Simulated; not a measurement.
CoPtO2 (space group R-3m)

```
CELL_PARAMETERS angstrom
      1.42693     0.82384     5.96626
     -1.42693     0.82384     5.96626
      0.00000    -1.64768     5.96626
ATOMIC_POSITIONS crystal
  Co 0.50000 0.50000 0.50000
  Pt 0.00000 0.00000 0.00000
  O  0.11236 0.11236 0.11236
  O  0.88764 0.88764 0.88764
```

E(V) scan at fixed shape, V₀ the volume above. The atoms relax within the cell's symmetry.

Level of theory: PBE (plane waves to 420 eV, PAW, scalar-relativistic). k mesh 15×15×15 (Γ-centred), Fermi-Dirac smearing 0.05 eV. E stands for the smeared free energy. Stress and pressure are positive under compression. With the shape held, the modulus is that of even scaling; a crystal free to change shape is softer. CoPtO2 is run without spin polarisation and with no Hubbard U. CoPtO2 was relaxed with its symmetry unable to fall. Spin-orbit coupling is left out, though Pt is heavy. The relaxation of CoPtO2 began in P1 and ended in this group. This structure of CoPtO2 comes from the Materials Project and wasn't matched to a measured cell, so whether it has been observed is unchecked. The zero of ΔE is the relaxed starting cell. The last digit holds for this mesh only.

| V (Å³/atom) | ΔE (meV/atom) |
|---|---|
| 8.837 | 285.0 |
| 9.258 | 146.4 |
| 9.679 | 59.6 |
| 10.100 | 13.7 |
| 10.521 | 0.0 |
| 10.941 | withheld |
| 11.362 | 43.3 |
| 11.783 | 90.4 |
| 12.204 | 149.7 |

Problem. Fit a third-order Birch-Murnaghan form (E₀, V₀, B₀, B₀′ free) to the given rows and predict ΔE at V = 10.941.

Solution. Least squares on the 8 given rows: ΔE = E₀ + (9V₀B₀/16)·y²·[2 + (B₀′ − 4)y], y = (V₀/V)^(2/3) − 1, with V₀ = 10.521 Å³/atom, B₀ = 239.3 GPa (160.2 GPa = 1 eV/Å³; the term in eV is multiplied by 1000), B₀′ = 4.96, E₀ = 0.12 meV/atom; root-mean-square residual 0.14 meV/atom. At 10.941 the fit gives 11.7 meV/atom; the calculation gives 11.7 meV/atom, the same to the digits shown. For the pressure the fit gives -8.5 GPa against the computed -8.5 GPa.

(A scan under strain: stresses follow from slopes of the energy per volume, elastic moduli from its curvatures.)
